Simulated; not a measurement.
Q: Each is relaxed and computed with an electronic-structure code at the LDA level (PAW). Which is the only one with a gap?
A) ZnSnAs2, chalcopyrite
B) LaSi, Pnma (La on 4c, Si on 4c)
C) SiNi2, Pnma (Si on 4c, Ni on 4c, Ni on 4c)
D) SnS, Pnma (S on 4c, Sn on 4c)

A: D, SnS, Pnma (S on 4c, Sn on 4c). SnS: gap 0.51 eV (indirect); LaSi: metal; ZnSnAs2: metal; SiNi2: metal. Standing as an ambient phase not checked: LaSi, Pnma (La on 4c, Si on 4c); ZnSnAs2, chalcopyrite. Weakly bound layers, chains or molecules computed without a dispersion correction, so cells and soft constants are ill determined: SnS, Pnma (S on 4c, Sn on 4c). All cells were relaxed under the symmetry of their starts (and spin orders); stability against distortions was not tested throughout. Rows with no word on spin ran without spin polarisation. Spin–orbit coupling is left out wherever it is not named.

Potentials: the later of the program's two PAW sets.
